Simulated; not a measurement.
## Li₂HfCl₆, relaxation

Run with:

```bash
dft run input.yaml --threads 2 --pin off --max-ram 2560MiB --backend cpu --events-out ev --progress --plain --runs-dir out
```

Input:

```yaml
crystal:
  lattice:
    - [3.081087, 5.336596, 0.0]
    - [-3.081087, 5.336596, 0.0]
    - [0.0, 0.0, 5.753535]
  atoms:
    - { symbol: Hf, position: [0.0, 0.0, 0.0] }
    - { symbol: Li, position: [0.3333, 0.3334, 0.5] }
    - { symbol: Li, position: [0.6667, 0.6666, 0.5] }
    - { symbol: Cl, position: [0.0, 0.3278, 0.2554] }
    - { symbol: Cl, position: [0.6722, 0.0, 0.2554] }
    - { symbol: Cl, position: [0.3278, 0.6722, 0.2554] }
    - { symbol: Cl, position: [0.6722, 0.3278, 0.7446] }
    - { symbol: Cl, position: [0.3278, 0.0, 0.7446] }
    - { symbol: Cl, position: [0.0, 0.6722, 0.7446] }
  symmetry: { tolerance: 0.0003 }
kpoints:
  mp_grid: { grid: [5, 5, 5], shift: [0, 0, 0] }
magnetization:
  spin_polarized: false
scf:
  occupations: { method: fermi_dirac, width: 0.0383 }
  lower_state_search: "off"
hamiltonian:
  pseudopotentials: { kind: paw }
  xc: pbe
basis:
  ecutwfc: 420
  fft_grid_basis: typed
relax:
  max_steps: 40
  f_tol: 0.03
output:
  forces: true
  stress: true
  eigenvalues: true
  bader: true
  populations: true
  elf: true
  write_potential: true
  volumetric_format: npy
  dos:
    e_range: [-12, 8]
    de: 0.05
    projected: { site_lists: { Cl: [Cl], Hf: [Hf], Li: [Li] } }
  write_density: true
checkpoint:
  read: saved_state
```

Origin of the cell: a known structure type with other elements, at an estimated volume, so it need not be a known compound.

The saved state is a converged single point of the same cell.

Steps:

```
step  ΔF (meV/atom)  max force component (eV/Å)  SCF iterations  step was
   1            0.0                       0.444               6  accepted
   2            0.4                       0.412               6  rejected
   3           -8.8                       0.042               7  accepted
   4           -8.9                       0.010               6  accepted
```

Before:

Space group P-31m (No. 162); the run's cell has a = 6.162 Å, b = 6.162 Å, c = 5.754 Å, α = 90.00°, β = 90.00°, γ = 60.00°. Shortest distances: Cl–Hf 2.50 Å, Cl–Li 2.50 Å, Cl–Cl 3.46 Å, Li–Li 3.56 Å.

The relaxed structure.

Space group P-31m (No. 162); the run's cell has a = 6.162 Å, b = 6.162 Å, c = 5.754 Å, α = 90.00°, β = 90.00°, γ = 60.00°. Shortest distances: Cl–Hf 2.46 Å, Cl–Li 2.54 Å, Cl–Cl 3.47 Å, Li–Li 3.56 Å.

```yaml
crystal:
  lattice:
    - [3.08109, 5.33660, 0.00000]
    - [-3.08109, 5.33660, 0.00000]
    - [0.00000, 0.00000, 5.75354]
  atoms:
    - { symbol: Hf, position: [0.00000, 0.00000, 0.00000] }
    - { symbol: Li, position: [0.33333, 0.33333, 0.50000] }
    - { symbol: Li, position: [0.66667, 0.66667, 0.50000] }
    - { symbol: Cl, position: [0.00000, 0.32671, 0.24589] }
    - { symbol: Cl, position: [0.67329, 0.00000, 0.24589] }
    - { symbol: Cl, position: [0.32671, 0.67329, 0.24589] }
    - { symbol: Cl, position: [0.67329, 0.32671, 0.75411] }
    - { symbol: Cl, position: [0.32671, 0.00000, 0.75411] }
    - { symbol: Cl, position: [0.00000, 0.67329, 0.75411] }
```

| Item | Value |
| --- | --- |
| Free energy lowered by | 8.9 meV/atom |
| Final pressure | 1.89 GPa |
| Relaxation steps listed | 4 |
| Gap on the mesh | 3.80 eV |

Caveats: no spin-orbit coupling, though heavy elements are present; the SCF threshold is looser than advised for a stress; the relaxation held the start's symmetry, so the end may be a saddle point.

Time: 51 s of wall time on 2 CPU thread(s) of a shared host, from a saved density.
